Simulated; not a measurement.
According to the unnamed program at the PBE level (PAW), MgTl in the CsCl type structure (Pm-3m) relaxes to a = 3.695 Å. Its formation energy from the elements is -0.038 eV/atom, with no fitted shifts.

Electronic character: metallic (no gap).

An equation-of-state fit gives a bulk modulus of 32.9 GPa.

The workflow started from an entry of the Crystallography Open Database (COD). Its standing as an ambient phase is unchecked. The PBE relaxation kept the symmetry of its start; whether a distortion lowers the energy is not shown. The references are the lowest solids computed at this level, not always the standard phases. Scalar-relativistic: spin–orbit coupling is off unless named, which matters more the heavier the elements.

Potentials: the later of the program's two PAW sets.
